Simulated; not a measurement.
CdS (wurtzite, space group No. 186) at seven volumes, plane-wave PAW r²SCAN, shape and atoms relaxed at each. One row is withheld.

| V (Å³/atom) | P (GPa) | gap on the k-mesh (eV) |
|---|---|---|
| 23.113 | ? | ? |
| 23.875 | 4.29 | 1.78 |
| 24.637 | 1.97 | 1.71 |
| 25.399 | 0.00 | 1.63 |
| 26.160 | -1.67 | 1.56 |
| 26.922 | -3.09 | 1.49 |
| 27.684 | -4.29 | 1.41 |

**Question.** Fit the shown pressures and predict the withheld one.

**Answer.** P = (3/2)B₀(x^(7/2) − x^(5/2))[1 + (3/4)(B′ − 4)(x − 1)] with x = (V₀/V)^(2/3). Least squares on the six rows gives V₀ = 25.399 Å³/atom, B₀ = 60.4 GPa, B′ = 4.48. At V = 23.113, x = 1.0649 and P = 7.04 GPa. The run itself gave 7.02 GPa.

**Question.** Do the same for the gap.

**Answer.** A parabola in y = ln(V/V₀) gives E_g = 1.63 + (-2.5)y + (-1)y² eV; at y = -0.0943 that is 1.85 eV. The run gave 1.86 eV.

Space group P6_3mc (wurtzite). The r²SCAN relaxation kept the symmetry of its start. Scalar-relativistic: spin–orbit coupling is off unless named, which matters more the heavier the elements.

Potentials: the later of the program's two PAW sets.
